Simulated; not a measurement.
Ti$_{3}$C$_{2}$F$_{2}$:
```xyz
7
Lattice="3.0749 0.0000 0.0000 -1.5374 2.6629 0.0000 0.0000 0.0000 41.0000" Properties=species:S:1:pos:R:3 pbc="T T F"
F      0.0000     0.0000    16.8930
Ti     0.0000     1.7753    18.1469
C      1.5374     0.8876    19.2130
Ti     0.0000     0.0000    20.5000
C      0.0000     1.7753    21.7870
Ti     1.5374     0.8876    22.8531
F      0.0000     0.0000    24.1070
```
Free-standing layer in the xy plane with vacuum along z and no interaction between images.

Relaxed with PBE.

Task: All from PBE in a plane-wave PAW code, unless another level is named. Give the electronic character.

Result: metallic.

Task: Next, the work function?

Result: 4.72 eV.

Space group P-3m1 (M3X2T2 MXene-type). The layer was typed in or built on a layer type; whether it exists free-standing was not checked. The PBE relaxation kept the symmetry of its start; whether a distortion lowers the energy is not shown. The run is not spin-polarised. Without spin polarisation and U, an open-shell compound can come out a false metal.

Potentials: the later of the program's two PAW sets.
